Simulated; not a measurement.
Input:

Input:
```yaml
crystal:
  lattice:
    - [-3.1383665603, 3.1383665603, 3.1383665603]
    - [3.1383665603, -3.1383665603, 3.1383665603]
    - [3.1383665603, 3.1383665603, -3.1383665603]
  atoms:
    - { symbol: Cs, position: [0.0, 0.0, 0.0] }
kpoints:
  mp_grid: { grid: [9, 9, 9] }
hamiltonian:
  xc: r2scan
  pseudopotentials: { kind: paw }
scf:
  occupations: { method: gaussian, width: 0.1 }
relax:
  f_tol: 0.01
  max_steps: 60
  cell: { stress_tol: 0.004 }
output: { eigenvalues: true }
```

Output (shortened):

```
Pseudopotential: Cs, paw, valence charge 9
Functional definition: r2SCAN
Crystal: 1 atoms, lattice volume = 123.643 Å³
Basis set: ecut = 500 eV, 3103 PW (Γ), exchange–correlation on 160×160×160 points (64 copies of the dense FFT grid, shifted against one another)
Bands: 9, of which v1, the nominal top of the filled ones, is band 5 counted from 1 (4 counted from 0)
Symmetry: 48 space group operations
Space group: Im-3m (ITA 229), of the structure as read, at distance tolerance 5.0e-5 Å
k-points: 35 of 729
SCF iter   1: F=—  HF=-5685.927586 eV  |F-HF|=—  |Δ(HF+E_count)|=         —  Δρ=2.05e-3  dr2=5.02e-3  dr2_τ=1.53e-4  ethr=1.77e-3  ⟨swp⟩=6.1  Hψ=2684  notcnv=0
preconditioner: auto → none
SCF iter   2: F=—  HF=-5685.928830 eV  |F-HF|=—  |Δ(HF+E_count)|=   1.24e-3  Δρ=8.38e-4  dr2=5.12e-4  dr2_τ=8.52e-5  ethr=5.58e-5  ⟨swp⟩=2.0  Hψ=901  notcnv=0  defer=8
SCF iter   3: F=—  HF=-5685.929676 eV  |F-HF|=—  |Δ(HF+E_count)|=   8.46e-4  Δρ=2.71e-4  dr2=5.82e-5  dr2_τ=6.77e-6  ethr=5.69e-6  ⟨swp⟩=2.0  Hψ=538  notcnv=0  defer=8
SCF iter   4: F=—  HF=-5685.929810 eV  |F-HF|=—  |Δ(HF+E_count)|=   1.34e-4  Δρ=1.11e-5  dr2=1.76e-7  dr2_τ=7.01e-9  ethr=6.47e-7  ⟨swp⟩=2.0  Hψ=470  notcnv=0  defer=8
iter 5 did not close the SCF: its close was put off for the readings that it lacked (scf_convergence_deferred on its scf_iter line)
SCF iter   5: F=-5685.929810 eV  HF=-5685.929810 eV  |F-HF|=1.85e-8  |Δ(HF+E_count)|=   2.00e-7  Δρ=1.92e-6  dr2=3.96e-9  dr2_τ=4.83e-10  ethr=1.95e-9  ⟨swp⟩=2.5  Hψ=489  notcnv=0  defer=8
SCF iter   6: F=-5685.929810 eV  HF=-5685.929810 eV  |F-HF|=6.18e-10  |Δ(HF+E_count)|=   1.23e-8  Δρ=2.97e-7  dr2=1.32e-10  dr2_τ=1.33e-11  ethr=4.40e-11  ⟨swp⟩=4.3  Hψ=1614  notcnv=0
SCF 1 converged in 6 iterations: F = -5685.929810 eV  dr2 = 1.32e-10
relax step   1: F+E_penalty+E_count = -5685.92981013 eV  Δ(F+E_penalty+E_count) = +0.000e0 eV  max|allowed force component| = 0.000e0 eV/Å  Δτ_max = 0.0000 Å  P = -0.008 GPa  Ω = 123.643 Å³  (6 SCF iters, dr2 threshold 1.00e-7 eV, accepted)
Crystal: 1 atoms, lattice volume = 123.608 Å³
iter 1 solved again at ethr=1.10e-11 eV; its pass at ethr=3.10e-3 eV (dr2=9.92e-10 eV) is discarded
SCF iter   1: F=—  HF=-5685.929811 eV  |F-HF|=—  |Δ(HF+E_count)|=         —  Δρ=2.11e-6  dr2=9.85e-9  dr2_τ=4.45e-8  ethr=1.10e-11  ⟨swp⟩=3.1  Hψ=3128  notcnv=0
preconditioner: auto → none
SCF iter   2: F=—  HF=-5685.929812 eV  |F-HF|=—  |Δ(HF+E_count)|=   8.96e-7  Δρ=4.67e-7  dr2=4.82e-10  dr2_τ=7.13e-11  ethr=1.10e-11  ⟨swp⟩=3.5  Hψ=658  notcnv=0
SCF iter   3: F=-5685.929812 eV  HF=-5685.929812 eV  |F-HF|=9.09e-12  |Δ(HF+E_count)|=   1.92e-9  Δρ=2.43e-7  dr2=1.16e-10  dr2_τ=4.17e-12  ethr=1.61e-12  ⟨swp⟩=5.1  Hψ=1241  notcnv=0
SCF 2 converged in 3 iterations: F = -5685.929812 eV  dr2 = 1.16e-10
relax step   2: F+E_penalty+E_count = -5685.92981191 eV  Δ(F+E_penalty+E_count) = -1.776e-6 eV  max|allowed force component| = 0.000e0 eV/Å  Δτ_max = 0.0000 Å  P = -0.008 GPa  Ω = 123.608 Å³  energy of the carried Pulay correction = +3.098e-8 eV  (3 SCF …
Crystal: 1 atoms, lattice volume = 123.112 Å³
iter 1 solved again at ethr=1.68e-9 eV; its pass at ethr=3.10e-3 eV (dr2=1.52e-7 eV) is discarded
SCF iter   1: F=—  HF=-5685.929652 eV  |F-HF|=—  |Δ(HF+E_count)|=         —  Δρ=2.59e-5  dr2=1.49e-6  dr2_τ=8.71e-6  ethr=1.68e-9  ⟨swp⟩=3.2  Hψ=3137  notcnv=0
preconditioner: auto → none
SCF iter   2: F=—  HF=-5685.929824 eV  |F-HF|=—  |Δ(HF+E_count)|=   1.72e-4  Δρ=6.71e-6  dr2=1.01e-7  dr2_τ=1.32e-8  ethr=1.68e-9  ⟨swp⟩=3.5  Hψ=657  notcnv=0
SCF iter   3: F=—  HF=-5685.929824 eV  |F-HF|=—  |Δ(HF+E_count)|=   4.19e-7  Δρ=3.59e-6  dr2=2.66e-8  dr2_τ=1.02e-9  ethr=5.49e-10  ⟨swp⟩=2.0  Hψ=478  notcnv=0
SCF iter   4: F=—  HF=-5685.929824 eV  |F-HF|=—  |Δ(HF+E_count)|=   3.05e-8  Δρ=7.43e-7  dr2=8.08e-10  dr2_τ=3.13e-11  ethr=1.44e-10  ⟨swp⟩=2.0  Hψ=478  notcnv=0
SCF iter   5: F=—  HF=-5685.929824 eV  |F-HF|=—  |Δ(HF+E_count)|=   3.23e-9  Δρ=7.61e-7  dr2=1.29e-9  dr2_τ=4.01e-11  ethr=1.00e-12  ⟨swp⟩=6.6  Hψ=1610  notcnv=0
SCF iter   6: F=—  HF=-5685.929824 eV  |F-HF|=—  |Δ(HF+E_count)|=   2.43e-9  Δρ=3.36e-7  dr2=2.65e-10  dr2_τ=8.15e-12  ethr=4.37e-12  ⟨swp⟩=2.0  Hψ=478  notcnv=0
SCF iter   7: F=-5685.929824 eV  HF=-5685.929824 eV  |F-HF|=5.64e-11  |Δ(HF+E_count)|=  5.51e-10  Δρ=1.01e-7  dr2=2.40e-11  dr2_τ=7.54e-13  ethr=1.00e-12  ⟨swp⟩=4.5  Hψ=951  notcnv=0
SCF 3 converged in 7 iterations: F = -5685.929824 eV  dr2 = 2.40e-11
relax step   3: F+E_penalty+E_count = -5685.92982429 eV  Δ(F+E_penalty+E_count) = -1.238e-5 eV  max|allowed force component| = 0.000e0 eV/Å  Δτ_max = 0.0000 Å  P =  0.000 GPa  Ω = 123.112 Å³  energy of the carried Pulay correction = +4.611e-7 eV  (7 SCF …
Crystal: 1 atoms, lattice volume = 123.112 Å³
iter 1 solved again at ethr=5.45e-8 eV; its pass at ethr=3.10e-3 eV (dr2=4.91e-6 eV) is discarded
SCF iter   1: F=—  HF=-5685.929824 eV  |F-HF|=—  |Δ(HF+E_count)|=         —  Δρ=2.28e-7  dr2=6.82e-11  dr2_τ=1.31e-11  ethr=5.45e-8  ⟨swp⟩=3.5  Hψ=3795  notcnv=0
preconditioner: auto → none
SCF iter   2: F=—  HF=-5685.929824 eV  |F-HF|=—  |Δ(HF+E_count)|=   1.63e-8  Δρ=1.36e-7  dr2=4.63e-12  dr2_τ=4.88e-12  ethr=7.58e-13 (applied; sched 1.00e-12)  ⟨swp⟩=3.4  Hψ=651  notcnv=0
SCF iter   3: F=—  HF=-5685.929824 eV  |F-HF|=—  |Δ(HF+E_count)|=  1.82e-11  Δρ=8.22e-8  dr2=1.62e-12  dr2_τ=1.09e-12  ethr=5.15e-14 (applied; sched 1.00e-12)  ⟨swp⟩=2.2  Hψ=454  notcnv=0
SCF iter   4: F=-5685.929824 eV  HF=-5685.929824 eV  |F-HF|=5.46e-12  |Δ(HF+E_count)|=  8.19e-12  Δρ=8.54e-9  dr2=7.23e-14  dr2_τ=7.56e-15  ethr=1.00e-12  ⟨swp⟩=4.3  Hψ=1547  notcnv=0
SCF 4 converged in 4 iterations: F = -5685.929824 eV  dr2 = 7.23e-14
relax step   4: F+E_penalty+E_count = -5685.92982387 eV  Δ(F+E_penalty+E_count) = +4.180e-7 eV  max|allowed force component| = 0.000e0 eV/Å  Δτ_max = 0.0000 Å  P =  0.000 GPa  Ω = 123.112 Å³  stress off target by 1.54e-4 GPa  SCF on the basis re-selected at …
basis re-selected at this cell: Δ(F+E_penalty+E_count) = +4.180e-7 eV, ΔP = +0.000 GPa vs the last step
SCF converged after 4 iterations
Stability not checked: this state was not tested for a lower state beside it, because too few of the mixer's solves of this state at the end of the SCF gave a …
Free energy (F): -5685.929824 eV
Harris-Foulkes:  -5685.929824 eV  (|F-HF|=5.46e-12)
Internal energy: -5685.924600 eV  (E = F + TS)
E sigma→0 (E₀):  -5685.927212 eV
Entropy (-TS):   -0.005224 eV (-5.224 meV/atom)
Fermi energy:    2.041376 eV
--- Per-component energies (eV) ---
  E_band       = -99.539337
  E_kinetic    = 140.736910
  E_local      = -405.443831  (includes V_loc(G=0)·N_el)
  E_nonlocal   = 29.263244
  E_hartree    = 142.223728
  E_xc         = -160.835629
  E_vxc        = -135.553436  (∫ρ·V_xc dr)
  E_paw        = -5093.303681  (= ΣΔE_a)
  E_vpaw       = -19.793724  (= ΣTr[D̂ρ^β])
  E_aug_tail   =  0.000000  (compensation charges beyond the density's cutoff)
  E_vtau       = 6.804040  (kinetic-family band-sum trace: ∫τ·v_τ [+ j·A + Jᵃ·Aᵃ] dr)
  E_ewald      = -338.615221
  E_core_change = 0.049879  (= ΣΔE_core)
  E_smearing   = -0.005224  (= −TS)
  E_closure    = 0.000000  (closes the sum)
  Σ components = -5685.929824   (vs F -5685.929824, Δ=0.00e0)
  [band-id]    e_kinetic+e_local+e_nonlocal+2·e_hartree+e_vxc+e_vpaw+e_augmentation_tail+e_vtau = -99.539342   (vs E_band -99.539337, Δ=-4.74e-6)
--- Forces (eV/Å), atoms counted from 1 ---
  atom   1  Cs     0.00000000     0.00000000     0.00000000
  max |Σ_I F_I| component: 0.0 eV/Å
--- Stress (GPa, compression-positive) ---
       -0.000154       0.000000       0.000000
        0.000000      -0.000154       0.000000
        0.000000       0.000000      -0.000154
  P = ⅓ Tr σ = -0.0002 GPa (-0.002 kbar)
--- Band table (eV; the first three rows and the last of 35) ---
  k-point 0: bands = ["-22.7956", "-9.1843", "-9.1843", "-9.1843", "0.3215", "4.8022", "4.8022", "4.8022", "5.6345"]
  k-point 1: bands = ["-22.7950", "-9.1976", "-9.1885", "-9.1844", "0.4560", "4.6266", "4.6414", "4.9324", "5.4292"]
  k-point 2: bands = ["-22.7934", "-9.2309", "-9.1992", "-9.1845", "0.8390", "4.0545", "4.3268", "5.3166", "5.4516"]
  k-point 34: bands = ["-22.7864", "-9.2616", "-9.2592", "-9.2592", "2.7129", "2.7862", "4.9387", "4.9911", "4.9911"]
--- Relaxed structure (3 steps of the walk, 3 accepted, 1 SCFs on fresh bases) ---
  F+E_penalty+E_count = -5685.92982387 eV   max|allowed force component| = 0.000e0 eV/Å   (the final SCF, on the basis selected at the relaxed cell)
  cell:  # Å, volume = 123.1121 Å³
    - [-3.1338648775596876, 3.1338648775596876, 3.1338648775596876]
    - [3.1338648775596876, -3.1338648775596876, 3.1338648775596876]
    - [3.1338648775596876, 3.1338648775596876, -3.1338648775596876]
  atoms:
    - { symbol: Cs, position: [0.0, 0.0, 0.0] }
```

Cost: about 26 core-seconds (a rough figure) on shared cores.

The r²SCAN relaxation kept the symmetry of its start. Spin–orbit coupling is left out wherever it is not named.

Potentials: the later of the program's two PAW sets.

The program is a plane-wave DFT code.
